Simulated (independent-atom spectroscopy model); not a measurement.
Simulated without chemical shifts from Dirac-Slater cross sections, dipole angular factors and TPP-2M paths; analyser transmission is flat. The TPP-2M gap parameter is set to 0, which shortens the paths if the solid is an insulator. At this photon energy non-dipole terms are ignored and TPP-2M is extrapolated. Listed are full shells bound by more than 14 eV, with kinetic energy above 150 eV and area above 1 % of the strongest (a doublet is listed only if both partners pass the cuts on binding and kinetic energy, and then whole if its stronger partner passes 1 %); Auger lines and the 2s levels of N, O and F are left out, and shallow levels are bands in real solids. Conditions: photon energy 2984.3 eV, 60° between source and analyser; density 10.344 g/cm³.

Q: Every element of the compound shows at least one peak. Which elements are present, and in what ratio?

| binding energy (eV) | relative intensity |
| --- | --- |
| 22.3 | 3.0 |
| 37.4 | 1.1 |
| 64.5 | 5.8 |
| 83.1 | 2.9 |
| 99.9 | 16.3 |
| 104.0 | 13.0 |
| 115.1 | 19.0 |
| 127.0 | 2.6 |
| 217.6 | 13.1 |
| 236.3 | 6.8 |
| 304.5 | 6.0 |
| 358.8 | 43.1 |
| 378.2 | 30.8 |
| 576.6 | 28.1 |
| 680.2 | 12.3 |
| 802.2 | 9.6 |
| 928.8 | 53.6 |
| 948.3 | 37.7 |
| 1242.0 | 42.9 |
| 1337.0 | 20.8 |
| 1511.0 | 14.5 |
| 2295.0 | 100.0 |
| 2385.0 | 63.9 |

In this model the signal per atom, relative to the largest, is 0.536 for the peak at 928.8, 1.00 for the peak at 2295.0.

A: PrHg. Assignments: 22.3 Pr 5p, 37.4 Pr 5s, 64.5 Hg 5p3/2, 83.1 Hg 5p1/2, 99.9 Hg 4f7/2, 104.0 Hg 4f5/2, 115.1 Pr 4d, 127.0 Hg 5s, 217.6 Pr 4p3/2, 236.3 Pr 4p1/2, 304.5 Pr 4s, 358.8 Hg 4d5/2, 378.2 Hg 4d3/2, 576.6 Hg 4p3/2, 680.2 Hg 4p1/2, 802.2 Hg 4s, 928.8 Pr 3d5/2, 948.3 Pr 3d3/2, 1242.0 Pr 3p3/2, 1337.0 Pr 3p1/2, 1511.0 Pr 3s, 2295.0 Hg 3d5/2, 2385.0 Hg 3d3/2. Intensity over signal per atom gives Pr 53.6/0.536 ≈ 100, Hg 100.0/1.00 ≈ 100, in the ratio 1 : 1.
